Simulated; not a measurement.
The relaxed structure here is a generated cell of Li: the first start was made by placing the elements on the sites of a structure type, and the end was not matched to a known phase here, so it may be hypothetical. Known forms of Li include space group No. 229.

A relaxed structure of Li. Space group Fddd (No. 70), AFLOW prototype A_oF8_70_a. These are PBE (plane waves to 420 eV, PAW, scalar-relativistic) values and carry that method's errors.

```xyz
2
Lattice="0.0000 2.6986 5.0776 1.4766 0.0000 5.0776 1.4766 2.6986 0.0000" Properties=species:S:1:pos:R:3 pbc="T T T"
Li     0.7383     1.3493     2.5388
Li     0.0000     0.0000     0.0000
```

```yaml
volume_per_atom: 20.23 Å³
band_gap: no gap (metallic)
Density of states at the Fermi level: about 0.45 states/eV/atom (0.05 eV Fermi–Dirac broadening, 18×18×18 k-mesh)
shortest_distances: Li–Li 2.95 Å
k-mesh: 18×18×18
```

Band energies at high-symmetry points (eV from the Fermi level; labels of this space group; no spin-orbit coupling), from −5 eV up to 2.4 eV:

| point | energies |
|---|---|
| Γ | -3.57 -0.15 |
| Y | 0.23 0.23 |
| T | 0.42 0.42 |
| Z | -2.49 -2.49 |
| Σ0 | 2.00 2.03 2.25 |
| U0 | 2.00 2.03 2.25 |
| C0 | 1.76 1.76 |
| A0 | 1.76 1.76 |

No spin polarisation in the result.

The run could not lose the symmetry of its start: the end is stationary, and may be a saddle point rather than a minimum.

All atoms sit on sites fixed by symmetry, so only the cell could relax.
